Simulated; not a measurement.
Input:

Input:
```yaml
crystal:
  lattice:
    - [0.0, 2.9102712425, 2.9102712425]
    - [2.9102712425, 0.0, 2.9102712425]
    - [2.9102712425, 2.9102712425, 0.0]
  atoms:
    - { symbol: Zn, position: [0.5, 0.5, 0.5] }
    - { symbol: Zn, position: [0.75, 0.75, 0.75] }
kpoints:
  mp_grid: { grid: [12, 12, 12] }
basis: { xc_grid: 2 }
hamiltonian:
  xc: pbe
  pseudopotentials: { paw: { folder: ./paw }, kind: paw }
scf:
  occupations: { method: gaussian, width: 0.1 }
relax:
  f_tol: 0.01
  max_steps: 60
  cell: { stress_tol: 0.008 }
output: { eigenvalues: true }
```

Output (shortened):

```
Pseudopotential: Zn, paw, valence charge 12
Functional definition: PBE
Crystal: 2 atoms, lattice volume = 49.298 Å³
Basis set: ecut = 420 eV, 941 PW (Γ), exchange–correlation on 60×60×60 points (8 copies of the dense FFT grid, shifted against one another)
Bands: 16, of which v1, the nominal top of the filled ones, is band 12 counted from 1 (11 counted from 0)
Symmetry: 48 space group operations
Space group: Fd-3m (ITA 227), of the structure as read, at distance tolerance 3.7e-5 Å
k-points: 72 of 1728
SCF iter   1: F=—  HF=-6637.228464 eV  |F-HF|=—  |Δ(HF+E_count)|=         —  Δρ=3.07e-2  dr2=3.81e-1  ethr=3.10e-3  ⟨swp⟩=6.4  Hψ=6590  notcnv=0
preconditioner: auto → LDOS
SCF iter   2: F=—  HF=-6637.465354 eV  |F-HF|=—  |Δ(HF+E_count)|=   2.37e-1  Δρ=5.74e-2  dr2=7.98e-1  ethr=1.59e-3  ⟨swp⟩=3.0  Hψ=3105  notcnv=0  defer=16  recentre
SCF iter   3: F=—  HF=-6637.129780 eV  |F-HF|=—  |Δ(HF+E_count)|=   3.36e-1  Δρ=6.74e-3  dr2=2.23e-2  ethr=1.59e-3  ⟨swp⟩=2.3  Hψ=2879  notcnv=0  defer=14
SCF iter   4: F=—  HF=-6637.123902 eV  |F-HF|=—  |Δ(HF+E_count)|=   5.88e-3  Δρ=1.44e-3  dr2=5.82e-4  ethr=9.28e-5  ⟨swp⟩=2.0  Hψ=2804  notcnv=0  defer=15
SCF iter   5: F=—  HF=-6637.124222 eV  |F-HF|=—  |Δ(HF+E_count)|=   3.20e-4  Δρ=1.56e-4  dr2=2.22e-5  ethr=2.42e-6  ⟨swp⟩=3.0  Hψ=2028  notcnv=0  defer=15
SCF iter   6: F=—  HF=-6637.124239 eV  |F-HF|=—  |Δ(HF+E_count)|=   1.70e-5  Δρ=3.26e-5  dr2=3.46e-7  ethr=9.24e-8  ⟨swp⟩=2.9  Hψ=1993  notcnv=0  defer=15
SCF iter   7: F=-6637.124240 eV  HF=-6637.124240 eV  |F-HF|=3.57e-9  |Δ(HF+E_count)|=   4.60e-7  Δρ=2.96e-6  dr2=3.61e-9  ethr=4.17e-10  ⟨swp⟩=7.2  Hψ=5605  notcnv=0
SCF 1 converged in 7 iterations: F = -6637.124240 eV  dr2 = 3.61e-9
relax step   1: F+E_penalty+E_count = -6637.12423993 eV  Δ(F+E_penalty+E_count) = +0.000e0 eV  max|allowed force component| = 1.388e-17 eV/Å  Δτ_max = 0.0000 Å  P = +0.140 GPa  Ω = 49.298 Å³  (7 SCF iters, dr2 threshold 1.00e-7 eV, accepted)
Crystal: 2 atoms, lattice volume = 49.406 Å³
iter 1 solved again at ethr=2.88e-8 eV; its pass at ethr=3.10e-3 eV (dr2=6.91e-6 eV) is discarded
SCF iter   1: F=—  HF=-6637.124263 eV  |F-HF|=—  |Δ(HF+E_count)|=         —  Δρ=1.21e-4  dr2=5.18e-6  ethr=2.88e-8  ⟨swp⟩=3.0  Hψ=7119  notcnv=0
preconditioner: auto → LDOS
SCF iter   2: F=—  HF=-6637.124269 eV  |F-HF|=—  |Δ(HF+E_count)|=   5.11e-6  Δρ=2.52e-4  dr2=1.56e-5  ethr=2.16e-8  ⟨swp⟩=2.0  Hψ=2013  notcnv=0
SCF iter   3: F=—  HF=-6637.124262 eV  |F-HF|=—  |Δ(HF+E_count)|=   6.43e-6  Δρ=9.16e-6  dr2=2.82e-8  ethr=2.04e-10  ⟨swp⟩=5.1  Hψ=7184  notcnv=0
SCF iter   4: F=-6637.124262 eV  HF=-6637.124262 eV  |F-HF|=3.68e-9  |Δ(HF+E_count)|=   1.90e-8  Δρ=5.28e-6  dr2=6.63e-9  ethr=1.18e-10  ⟨swp⟩=4.3  Hψ=4426  notcnv=0
SCF 2 converged in 4 iterations: F = -6637.124262 eV  dr2 = 6.63e-9
relax step   2: F+E_penalty+E_count = -6637.12426208 eV  Δ(F+E_penalty+E_count) = -2.216e-5 eV  max|allowed force component| = 1.989e-16 eV/Å  Δτ_max = 0.0000 Å  P = +0.083 GPa  Ω = 49.406 Å³  energy of the carried Pulay correction = -5.330e-5 eV  (4 SCF …
Crystal: 2 atoms, lattice volume = 49.566 Å³
iter 1 solved again at ethr=6.02e-8 eV; its pass at ethr=3.10e-3 eV (dr2=1.45e-5 eV) is discarded
SCF iter   1: F=—  HF=-6637.124229 eV  |F-HF|=—  |Δ(HF+E_count)|=         —  Δρ=1.76e-4  dr2=1.12e-5  ethr=6.02e-8  ⟨swp⟩=3.0  Hψ=7140  notcnv=0
preconditioner: auto → LDOS
SCF iter   2: F=—  HF=-6637.124239 eV  |F-HF|=—  |Δ(HF+E_count)|=   1.05e-5  Δρ=3.68e-4  dr2=3.33e-5  ethr=4.65e-8  ⟨swp⟩=2.0  Hψ=2013  notcnv=0
SCF iter   3: F=—  HF=-6637.124226 eV  |F-HF|=—  |Δ(HF+E_count)|=   1.37e-5  Δρ=1.37e-5  dr2=6.81e-8  ethr=4.65e-8  ⟨swp⟩=2.0  Hψ=2011  notcnv=0
SCF iter   4: F=-6637.124226 eV  HF=-6637.124226 eV  |F-HF|=8.48e-9  |Δ(HF+E_count)|=   3.81e-8  Δρ=7.90e-6  dr2=1.56e-8  ethr=7.23e-11  ⟨swp⟩=5.9  Hψ=5852  notcnv=0
SCF 3 converged in 4 iterations: F = -6637.124226 eV  dr2 = 1.56e-8
relax step   3: F+E_penalty+E_count = -6637.12422574 eV  Δ(F+E_penalty+E_count) = +3.634e-5 eV  max|allowed force component| = 2.868e-16 eV/Å  Δτ_max = 0.0000 Å  P = +0.001 GPa  Ω = 49.566 Å³  energy of the carried Pulay correction = -1.316e-4 eV  (4 SCF …
Crystal: 2 atoms, lattice volume = 49.566 Å³
iter 1 solved again at ethr=2.67e-7 eV; its pass at ethr=3.10e-3 eV (dr2=6.41e-5 eV) is discarded
SCF iter   1: F=—  HF=-6637.123783 eV  |F-HF|=—  |Δ(HF+E_count)|=         —  Δρ=2.16e-4  dr2=5.53e-7  ethr=2.67e-7  ⟨swp⟩=3.0  Hψ=9906  notcnv=0
preconditioner: auto → LDOS
SCF iter   2: F=—  HF=-6637.124349 eV  |F-HF|=—  |Δ(HF+E_count)|=   5.66e-4  Δρ=2.92e-5  dr2=1.91e-7  ethr=2.31e-9  ⟨swp⟩=2.0  Hψ=2020  notcnv=0
SCF iter   3: F=—  HF=-6637.124349 eV  |F-HF|=—  |Δ(HF+E_count)|=   7.28e-8  Δρ=3.92e-5  dr2=3.93e-7  ethr=7.95e-10  ⟨swp⟩=2.0  Hψ=2013  notcnv=0
SCF iter   4: F=—  HF=-6637.124349 eV  |F-HF|=—  |Δ(HF+E_count)|=   6.80e-8  Δρ=8.55e-6  dr2=1.99e-8  ethr=7.95e-10  ⟨swp⟩=2.1  Hψ=1916  notcnv=0
SCF iter   5: F=—  HF=-6637.124349 eV  |F-HF|=—  |Δ(HF+E_count)|=   3.84e-8  Δρ=7.44e-7  dr2=2.08e-10  ethr=8.28e-11  ⟨swp⟩=2.0  Hψ=1896  notcnv=0
SCF iter   6: F=—  HF=-6637.124349 eV  |F-HF|=—  |Δ(HF+E_count)|=  1.31e-10  Δρ=9.16e-8  dr2=3.95e-12  ethr=8.65e-13 (applied; sched 1.00e-12)  ⟨swp⟩=2.0  Hψ=2013  notcnv=0
SCF iter   7: F=-6637.124349 eV  HF=-6637.124349 eV  |F-HF|=5.46e-12  |Δ(HF+E_count)|=  9.09e-13  Δρ=1.28e-8  dr2=8.05e-14  ethr=1.00e-12  ⟨swp⟩=5.0  Hψ=4495  notcnv=0
SCF 4 converged in 7 iterations: F = -6637.124349 eV  dr2 = 8.05e-14
relax step   4: F+E_penalty+E_count = -6637.12434882 eV  Δ(F+E_penalty+E_count) = -1.231e-4 eV  max|allowed force component| = 2.868e-16 eV/Å  Δτ_max = 0.0000 Å  P = +0.000 GPa  Ω = 49.566 Å³  stress off target by 3.60e-4 GPa  SCF on the basis re-selected at …
basis re-selected at this cell: Δ(F+E_penalty+E_count) = -1.231e-4 eV, ΔP = -0.001 GPa vs the last step
the relaxation is at rest under the 48 symmetry operations that the run kept from its start: a minimum is not shown …
SCF converged after 7 iterations
Free energy (F): -6637.124349 eV
Harris-Foulkes:  -6637.124349 eV  (|F-HF|=5.46e-12)
Internal energy: -6637.116775 eV  (E = F + TS)
E sigma→0 (E₀):  -6637.120562 eV
Entropy (-TS):   -0.007574 eV (-3.787 meV/atom)
Fermi energy:    5.113661 eV
--- Per-component energies (eV) ---
  E_band       = -33.522252
  E_kinetic    = 291.990507
  E_local      = -4375.225608  (includes V_loc(G=0)·N_el)
  E_nonlocal   = 1633.581964
  E_hartree    = 1673.562699
  E_xc         = -154.790187
  E_vxc        = -99.070661  (∫ρ·V_xc dr)
  E_paw        = -3790.670703  (= ΣΔE_a)
  E_vpaw       = -831.923397  (= ΣTr[D̂ρ^β])
  E_aug_tail   = -0.000475  (compensation charges beyond the density's cutoff)
  E_ewald      = -1915.564971
  E_smearing   = -0.007574  (= −TS)
  E_closure    =  0.000000  (closes the sum)
  Σ components = -6637.124349   (vs F -6637.124349, Δ=0.00e0)
  [band-id]    e_kinetic+e_local+e_nonlocal+2·e_hartree+e_vxc+e_vpaw+e_augmentation_tail = -33.522273   (vs E_band -33.522252, Δ=-2.11e-5)
--- Forces (eV/Å), atoms counted from 1 ---
  atom   1  Zn     0.00000000     0.00000000     0.00000000
  atom   2  Zn     0.00000000     0.00000000     0.00000000
  max |Σ_I F_I| component: 5.55e-17 eV/Å
--- Stress (GPa, compression-positive) ---
        0.000360       0.000000       0.000000
        0.000000       0.000360       0.000000
        0.000000       0.000000       0.000360
  P = ⅓ Tr σ = 0.0004 GPa (0.004 kbar)
--- Band table (eV; the first three rows and the last of 72) ---
  k-point 0: bands = ["-2.4100", "-2.3851", "-2.3851", "-2.3851", "-2.3447", "-2.3447", "-1.7994", "-1.7994", "-1.7994", "-1.6068", "-1.6068", "10.2737", "10.2737", "10.2737", "11.7489", "11.7489"]
  k-point 1: bands = ["-2.4049", "-2.4049", "-2.3855", "-2.3391", "-2.3178", "-2.3178", "-1.8033", "-1.8033", "-1.7842", "-1.6046", "-1.6046", "9.0330", "9.9943", "9.9943", "11.6541", "12.0769"]
  k-point 2: bands = ["-2.4255", "-2.4255", "-2.3841", "-2.2797", "-2.2797", "-2.1816", "-1.8105", "-1.8105", "-1.6849", "-1.6002", "-1.6002", "7.2730", "9.5095", "9.5095", "11.3080", "12.6132"]
  k-point 71: bands = ["-2.4958", "-2.4958", "-2.2400", "-2.2400", "-2.0422", "-2.0422", "-1.9394", "-1.9394", "-1.5203", "-1.5203", "2.2230", "2.2230", "5.0731", "5.0731", "13.1937", "13.1937"]
--- Relaxed structure (3 steps of the walk, 3 accepted, 1 SCFs on fresh bases) ---
  F+E_penalty+E_count = -6637.12434882 eV   max|allowed force component| = 2.868e-16 eV/Å   (the final SCF, on the basis selected at the relaxed cell)
  cell:  # Å, volume = 49.5660 Å³
    - [0.0, 2.9155339522537966, 2.9155339522537966]
    - [2.9155339522537966, 0.0, 2.9155339522537966]
    - [2.9155339522537966, 2.9155339522537966, 0.0]
  atoms:
    - { symbol: Zn, position: [0.5, 0.5, 0.5] }
    - { symbol: Zn, position: [0.75, 0.75, 0.75] }
```

Cost: about 23 core-seconds (a rough figure) on shared cores.

The start of the workflow was typed in or built on a structure type; neither database checked (COD, Materials Project) lists it. It is not the phase usual at ambient conditions (space group No. 194). The PBE relaxation kept the symmetry of its start; its stability against distortions is not shown here.

Potentials: the earlier of the program's two PAW sets.

The program is a plane-wave DFT code.
